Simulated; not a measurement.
The relaxed structure here is a generated cell of Ta: the first start was made by placing the elements on the sites of a structure type, and the end was not matched to a known phase here, so it may be hypothetical. Known forms of Ta include space group No. 229.

One stationary structure of Ta. The numbers are results of PBE (plane waves to 420 eV, PAW, scalar-relativistic), not measurements.

```cif
data_Ta4
_chemical_formula_sum 'Ta4'
_space_group_name_H-M_alt 'P 1'
_space_group_IT_number 1
_cell_length_a 5.54291
_cell_length_b 4.65045
_cell_length_c 2.88495
_cell_angle_alpha 90.000
_cell_angle_beta 90.000
_cell_angle_gamma 90.000
loop_
_space_group_symop_operation_xyz
  'x, y, z'
loop_
_atom_site_label
_atom_site_type_symbol
_atom_site_fract_x
_atom_site_fract_y
_atom_site_fract_z
_atom_site_occupancy
Ta1 Ta 0.63719 0.75000 0.13454 1
Ta2 Ta 0.13719 0.75000 0.36546 1
Ta3 Ta 0.36281 0.25000 0.86546 1
Ta4 Ta 0.86281 0.25000 0.63454 1
```

Question: Find the space group and the Wyckoff positions (tolerance 0.01 Å).

Answer: Space group Pnma (No. 62); a = 5.5429 Å, b = 4.6505 Å, c = 2.8849 Å, α = β = γ = 90.00°

| atom | site | symmetry | x | y | z |
|---|---|---|---|---|---|
| Ta | 4c | .m. | 0.1372 | 0.7500 | 0.3655 |

Question: Give the shortest distances between elements (the closest pairs, up to four, under 3.6 Å).

Answer: Ta–Ta 2.85 Å.

```yaml
volume_per_atom: 18.59 Å³
band_gap: zero (metallic)
Density of states at the Fermi level: about 1.00 states/eV/atom (0.05 eV Fermi–Dirac broadening, 9×10×16 k-mesh)
```

No spin polarisation in the result.

It was reached from a disturbed copy of a I4₁/amd (No. 141) cell (AFLOW prototype A_tI4_141_a (A5, as in Sn)), against which it lies -0.66 eV/atom.
